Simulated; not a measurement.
**Computed properties of FeBiO3**

FeBiO3:
```xyz
10
Lattice="-2.6049 2.6049 4.7314 2.6049 -2.6049 4.7314 2.6049 2.6049 -4.7314" Properties=species:S:1:pos:R:3 pbc="T T T"
Bi     0.0000     2.6049     0.7380
Fe     0.0000     0.0000     2.7888
O      1.3024     1.3024     2.1349
O     -1.3024     1.3024     6.8662
O      0.0000     0.0000     9.3613
Bi     2.6049     0.0000     0.7380
Fe     0.0000     0.0000     7.5202
O      1.3024     1.3024     6.8662
O      1.3024    -1.3024     6.8662
O      0.0000     0.0000     4.6299
```
The run is spin-polarised; directions of the spins, atom by atom: 0 ↑ 0 0 ↓ 0 ↓ 0 0 ↑.

Space group P4mm (No. 99); conventional cell a = b = 3.6838 Å, c = 4.7314 Å, α = β = γ = 90.00°.

Method: DFT-PBEsol with PAW potentials. Geometry: relaxed at this level of theory. Other levels are named where they apply.

### Cell and energy

* **Volume per atom**: 12.84 Å³
* **Density**: 8.09 g/cm³
* **Formation energy from the elements (no fitted shifts)**: -1.22 eV/atom

### Electronic structure

Band gap: 0.41 eV (direct)
Valence-band maximum: at M
Conduction-band minimum: at M
Electron effective mass: 1.3, 1.7, 1.7 mₑ (principal values)

### Magnetism

- Magnetic order: antiferromagnetic
- Net moment: 0.00 μB per atom

The start of the workflow was typed in or built on a structure type; the Crystallography Open Database copy checked does not list it. It is not the phase usual at ambient conditions (space group No. 161). The PBEsol relaxation kept the symmetry of its start, as lowered by the spin order; whether a distortion lowers the energy is not shown. Magnetic state: antiferromagnetic, chosen from 5 collinear starts compared on coarse meshes (ties went to the first, and starts can fall back to one state), not a proven ground state. No Hubbard U is applied. Point labels and valley counts follow the cell and symmetry of the run, lower than the named group. The references are the lowest solids computed at this level, not always the standard phases (solids in place of the gases). Scalar-relativistic: spin–orbit coupling is off unless named, which matters more the heavier the elements.

Potentials: the earlier of the program's two PAW sets. The files were generated under PBE; for other functionals the program regenerates the frozen cores, and for LDA and PBEsol the local potential too.
